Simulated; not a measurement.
GaP (zinc blende, F-43m) at seven volumes, plane-wave PAW PBE, scaled uniformly. One row is withheld.

| V (Å³/atom) | P (GPa) | gap on the k-mesh (eV) |
|---|---|---|
| 18.987 | 8.96 | 1.47 |
| 19.613 | 5.47 | 1.54 |
| 20.239 | 2.51 | 1.60 |
| 20.865 | 0.01 | 1.58 |
| 21.491 | -2.12 | 1.34 |
| 22.117 | ? | ? |
| 22.743 | -5.42 | 0.89 |

Q: Fit the shown pressures and predict the withheld one.

A: P = (3/2)B₀(x^(7/2) − x^(5/2))[1 + (3/4)(B′ − 4)(x − 1)] with x = (V₀/V)^(2/3). Least squares on the six rows gives V₀ = 20.867 Å³/atom, B₀ = 76.6 GPa, B′ = 4.54. At V = 22.117, x = 0.9620 and P = -3.91 GPa. The run itself gave -3.91 GPa.

Q: Do the same for the gap.

A: A parabola in y = ln(V/V₀) gives E_g = 1.53 + (-3.6)y + (-46)y² eV; at y = 0.0582 that is 1.17 eV. The run gave 1.11 eV, so one smooth curve does not hold; the edges may move to other bands or points.

Symmetry was held in the PBE relaxation. Scalar-relativistic: spin–orbit coupling is off unless named, which matters more the heavier the elements.

Potentials: the later of the program's two PAW sets.
